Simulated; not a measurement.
WN$_{2}$: computed property card

WN2:
```yaml
crystal:
  lattice:
    - [4.99250, 0.00000, 0.00000]
    - [0.00000, 4.82546, 0.00000]
    - [0.00000, 0.00000, 4.91494]
  atoms:
    - { symbol: W, position: [0.06376, 0.28111, 0.23252] }
    - { symbol: W, position: [0.93624, 0.71889, 0.73252] }
    - { symbol: W, position: [0.56376, 0.71889, 0.23252] }
    - { symbol: W, position: [0.43624, 0.28111, 0.73252] }
    - { symbol: N, position: [0.35882, 0.07289, 0.12848] }
    - { symbol: N, position: [0.64118, 0.92711, 0.62848] }
    - { symbol: N, position: [0.85882, 0.92711, 0.12848] }
    - { symbol: N, position: [0.14118, 0.07289, 0.62848] }
    - { symbol: N, position: [0.24658, 0.57108, 0.99501] }
    - { symbol: N, position: [0.75342, 0.42892, 0.49501] }
    - { symbol: N, position: [0.74658, 0.42892, 0.99501] }
    - { symbol: N, position: [0.25342, 0.57108, 0.49501] }
```

Space group Pca2_1 (No. 29); conventional cell a = 4.9925 Å, b = 4.8255 Å, c = 4.9149 Å, α = β = γ = 90.00°.

Method: PBEsol in a plane-wave PAW code. The cell and atoms are relaxed at this level. Other levels are named where they apply.

Cell and energy:

| Item | Result |
|---|---|
| Volume per atom | 9.87 Å³ |
| Density | 11.88 g/cm³ |
| Formation energy from the elements (no fitted shifts) | -23 kJ/mol of atoms |

Electronic structure:

| Property | Value |
|---|---|
| Band gap | 0.57 eV (smallest direct gap 0.57 eV) |
| Valence-band maximum | on the Y–Γ line, 73 % of the way from Y (k = 0.000, 0.135, 0.000 in fractions of the reciprocal vectors) |
| Conduction-band minimum | at Y (k = 0.000, 0.500, 0.000 in fractions of the reciprocal vectors) |
| Electron effective mass | 0.37, 0.73, 0.73 mₑ (principal values) |
| Hole effective mass | 0.48, 0.60, 2.2 mₑ (principal values) |

Magnetism:

| Property | Result |
|---|---|
| Magnetic order | non-magnetic (starting moments vanished) |

Mechanics:

| Item | Value |
|---|---|
| Bulk modulus (Birch–Murnaghan fit) | 286 GPa |
| Pressure derivative B′ | 4.5 |
| Elastic constants (relaxed ions, GPa) | C11 = 639, C22 = 474, C33 = 408, C12 = 207, C13 = 230, C23 = 181, C44 = 81.2, C55 = 131, C66 = 228 |
| Mechanical stability | stable (all eigenvalues of C positive) |
| Hill bulk and shear moduli | 300 and 139 GPa |
| Young's modulus | 362 GPa |
| Poisson's ratio | 0.30 |
| Debye temperature from the elastic constants | 531 K |
| Piezoelectric stress constants (proper, relaxed ions, C/m²) | e15 = 0.56, e24 = -0.02, e31 = 0.10, e32 = -0.33, e33 = -0.52 |

The start of the workflow was typed in or built on a structure type; neither database checked (COD, Materials Project) lists it. Its standing as an ambient phase is unchecked. The cell was relaxed with PBEsol under the symmetry of its start; whether a distortion lowers the energy is not shown. The workflow began spin-polarised and lost its moments. Signs of piezoelectric constants follow the polarity of the cell as given. The references are the lowest solids computed at this level, not always the standard phases (solids in place of the gases). Spin–orbit coupling is left out wherever it is not named.

Potentials: the earlier of the program's two PAW sets. The files were generated under PBE; for other functionals the program regenerates the frozen cores, and for LDA and PBEsol the local potential too.
